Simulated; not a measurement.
## Barrier materials for tunnel junctions

Candidates compared on computed values. For a tunnel junction or a leaky gate film, the slowest evanescent state at the electrodes' Fermi level sets the resistance.

The reference row is sapphire. The Fermi level is put at mid-gap. Of the planes computed for each crystal, the one with the slowest decay is listed. Wanted: the thickness for 4 decades of attenuation, and how many decades a 1.5 nm film gains over the reference.

Methods, by column (unnamed code with an older set of its potentials): plane, in the cell as filed, gap, decay constant k, slowest state: r²SCAN, complex band structure, on cells taken as filed or relaxed beforehand.

Working rules: decades per nm = 2k × 10 Å/ln 10 = 8.686 k; thickness = 4/(decades per nm); extra decades of a 1.5 nm film = 1.5 × (row − reference).

```tsv
crystal	plane, in the cell as filed	gap on the mesh (eV)	k at mid-gap (1/Å)	planes computed	slowest state	decades per nm	thickness (nm)	decades beyond the reference
ZrO2 (Pbca, oP24)	(001)	4.30	0.385	2	at Γ	3.344	1.20	−0.1
MgS (zinc blende)	(110)	4.13	0.266	1	at Γ	2.310	1.73	−1.7
4H-SiC	(110)	2.60	0.216	3	at Γ	1.876	2.13	−2.3
sapphire (α-Al2O3), reference	(100)	6.76	0.394	1	at Γ	3.422	1.17	0.0
Hf3N4 (I-43d)	(001)	1.38	0.183	2	at Γ	1.590	2.52	−2.7
α-quartz SiO2	(110)	6.61	0.503	1	at Γ	4.369	0.92	1.4
Al2O3 (Pbcn, oP20)	(001)	6.20	0.376	4	at Γ	3.266	1.22	−0.2
```

No claim is made that these are known or stable phases: ZrO2 (Pbca, oP24); Al2O3 (Pbcn, oP20). Cells under pressure at the level used (negative: too large): sapphire −7 GPa, Hf3N4 −2 GPa, Al2O3 (Pbcn, oP20) −7 GPa. Spin–orbit coupling is left out unless named; no shift is given for ZrO2 (Pbca, oP24), Hf3N4.

Arithmetic for α-quartz SiO2:

decades per nm: 8.686 × 0.503 = 4.369; thickness: 4/4.369 = 0.92 nm; decades beyond the reference: 1.5 × (4.369 − 3.422) = 1.4.

Worked for sapphire:

1. decades per nm: 8.686 × 0.394 = 3.422
2. thickness: 4/3.422 = 1.17 nm

Ranking by decades per nm, highest first: α-quartz SiO2 (4.369 ± 0.26), sapphire (3.422 ± 0.21) ≈ ZrO2 (Pbca, oP24) (3.344 ± 0.20) ≈ Al2O3 (Pbcn, oP20) (3.266 ± 0.20), MgS (2.310 ± 0.14), 4H-SiC (1.876 ± 0.11), Hf3N4 (1.590 ± 0.095). The ± follows from allowances picked for this note (decay constant k 6 %), carried to first order and added in quadrature; ≈ joins neighbours closer than their two ± added in quadrature. On this figure 1 of 6 candidates do clearly better than the reference.

Decay constant k rises with gap in these rows (rank correlation 0.93 over 7 rows). The usual reason: in a two-band picture k at mid-gap grows as the square root of gap times mass.

The gaps are the functional's own, as a rule smaller than measured ones, and k shrinks with them; planes not computed could decay more slowly; interface matching and symmetry filtering by the electrodes are not included. Where several phases of a formula are at hand, those over 0.1 eV/atom above the lowest were not drawn (by r²SCAN where it compared them, else by the largest value; a layered or molecular lowest phase counts only with a dispersion term); other phases could lie lower still. Crystals of Pb, Bi, Tl or Hg, those whose gap spin–orbit coupling moves by over 0.3 eV, and those of Te, I or Sb with no such test at hand were not drawn. Rows were sampled with a lean to familiar crystals, related or not, whatever their agreement with measurement; tables with many equal figures were not kept. Limits of the draw: gap over 1 eV, no layered crystals, primitive or conventional cells alone; no unfamiliar magnets, and cubic perovskites only if shown or known to be stable. As a rule kept out of such tables: 4f compounds, open-shell compounds run without a Hubbard term, cells found unstable in the tests at hand, cells close to a higher symmetry, and runs set to a pressure or over 12 % in volume from the crystal's fullest run.
